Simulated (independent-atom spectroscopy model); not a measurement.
X-ray reflectivity of AlAs / Ir / BaTiO₃ / Al / SiC

Model calculation of the specular X-ray reflectivity by Parratt recursion with Névot-Croce roughness and Henke factors; no beam divergence or background; θ is the grazing angle of incidence, not 2θ. Photon energy 6930.3 eV; layers from the top.

```csv
layer,density (g/cm³),thickness (nm),roughness of its top (nm)
AlAs,3.75,1.61,0.54
Ir,19.39,15.2,0.31
BaTiO₃,5.47,21,0.3
Al,2.35,12.6,0.97
SiC,3.21,substrate,0.33
```

(θ (°), log₁₀ R): (0.070, -0.01), (0.090, -0.01), (0.110, -0.01), (0.130, -0.02), (0.150, -0.02), (0.170, -0.02), (0.190, -0.03), (0.210, -0.03), (0.230, -0.03), (0.250, -0.04), (0.270, -0.04), (0.290, -0.04), (0.310, -0.05), (0.330, -0.05), (0.350, -0.06), (0.370, -0.06), (0.390, -0.07), (0.410, -0.07), (0.430, -0.08), (0.450, -0.09), (0.470, -0.10), (0.490, -0.11), (0.510, -0.12), (0.530, -0.14), (0.550, -0.15), (0.570, -0.18), (0.590, -0.21), (0.610, -0.25), (0.630, -0.31), (0.650, -0.40), (0.670, -0.54), (0.690, -0.73), (0.710, -0.96), (0.730, -1.14), (0.750, -1.16), (0.770, -1.09), (0.790, -1.05), (0.810, -1.07), (0.830, -1.16), (0.850, -1.30)

The reflectivity stays below one half from 0.63° on. Away from its ends the grid shows 1 minimum deeper than 0.02 in log₁₀ R, and log₁₀ R is -1.3 at 0.85°.
